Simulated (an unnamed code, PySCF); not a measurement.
**Data sheet of FZn+ (SMILES [F][Zn+])**

```
quantity                                                                  value                                         level  conditions
-------------------------------------------------------------------  ----------  --------------------------------------------  ----------
highest occupied level                                                -15.39 eV                         PBE/def2-TZVPD, PySCF         [1]
highest occupied level                                                -17.03 eV                        PBE0/def2-TZVPD, PySCF         [1]
highest occupied level                                                -15.58 eV                      r2SCAN/def2-TZVPD, PySCF         [1]
mean static polarisability                                           15.8 bohr³                         PBE/def2-TZVPD, PySCF         [1]
mean static polarisability                                           14.2 bohr³                        PBE0/def2-TZVPD, PySCF         [1]
mean static polarisability                                           15.1 bohr³                      r2SCAN/def2-TZVPD, PySCF         [1]
orbital gap                                                             2.40 eV                         PBE/def2-TZVPD, PySCF         [1]
orbital gap                                                             5.16 eV                        PBE0/def2-TZVPD, PySCF         [1]
orbital gap                                                             3.03 eV                      r2SCAN/def2-TZVPD, PySCF         [1]
vertical electron affinity (to the doublet; negative means unbound)     9.23 eV  CCSD(T)/CBS(def2-TZVPPD,def2-QZVPPD), unnamed        [2]
vertical ionisation energy (to the doublet)                            20.11 eV  CCSD(T)/CBS(def2-TZVPPD,def2-QZVPPD), unnamed        [2]
```

[1] gas phase, geometry B3LYP-D3(BJ)/def2-TZVPD. [2] geometry B3LYP-D3(BJ)/def2-TZVP (unnamed code). Frozen core, no spin-orbit coupling.

Each value carries the errors of the level beside it; levels differ from row to row.
